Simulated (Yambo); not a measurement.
AlAs (wurtzite, space group P6_3mc, No. 186) under isotropic strain of -1 % on all lattice vectors; a = b = 3.9643 Å, c = 6.5108 Å, α = β = 90.00°, γ = 120.00°. With the G0W0 scissor the direct gap on the mesh is 2.63 eV. Axes are Cartesian, with cell vectors (Å) (3.96, 0.00, 0.00), (-1.98, 3.43, 0.00), (0.00, 0.00, 6.51).

Question: Can the lowest exciton of this BSE run be trusted, and with what binding energy? (Yambo, PBE bands; 9×9×6 mesh, 5 valence and 2 conduction bands, static screening with 58 bands and a 4 Ry block, scissor 0.76 eV, Tamm-Dancoff.)

Answer: No. The lowest state covers only about 1 of the 486 k points, so the mesh doesn't resolve it: its energy and its distance from the direct gap are mesh artefacts. An extended exciton needs a far denser mesh. The scissor comes from a G0W0 run whose convergence isn't established. Spin-orbit splittings are left out.

Geometry strained from the cell relaxed with PBEsol, atoms relaxed again.

This is not the ordinary phase of the substance; no match was found in the copy of COD used, and its stability was not checked.

The potentials are those of PseudoDojo's stringent table.
